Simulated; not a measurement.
Zr$_{2}$F$_{2}$N:
```
CELL_PARAMETERS angstrom
      3.29705     0.00000     0.00000
     -1.64853     2.85533     0.00000
      0.00000     0.00000    36.00000
ATOMIC_POSITIONS crystal
  F  0.33333 0.66667 0.43086
  Zr 0.66667 0.33333 0.46773
  N  0.00000 0.00000 0.50000
  Zr 0.33333 0.66667 0.53227
  F  0.66667 0.33333 0.56914
```
The layer is periodic in x and y and isolated along z.

In-plane strain on the PBE-relaxed layer, atoms relaxed; plane-wave PAW PBE. Strained cells keep their symmetry and size, so buckling under compression is not allowed; words on stability below refer to the unstrained layer.

```tsv
strain x / y (%)	ΔE (meV/atom)	tension xx (N/m)	tension yy (N/m)	thickness (Å)	work function (eV)
-4 / -4	27.0	-6.48	-6.48	5.25	3.84
-2 / -2	7.5	-2.40	-2.40	5.12	3.66
-1 / 0	0.8	-1.37	-0.61	5.00	3.59
0 / 0	0.0	0.00	0.00	4.98	3.59
1 / 0	0.8	1.41	0.57	4.95	3.59
2 / 2	9.4	3.91	3.91	4.89	3.59
4 / 4	37.1	7.41	7.41	4.81	3.60
```

Space group P-3m1 (M2XT2 MXene (fcc sites)-type). The layer was typed in or built on a layer type; whether it exists free-standing was not checked. Symmetry was held in the PBE relaxation; whether a distortion lowers the energy is not shown. The workflow began spin-polarised and lost its moments.

Potentials: the later of the program's two PAW sets.
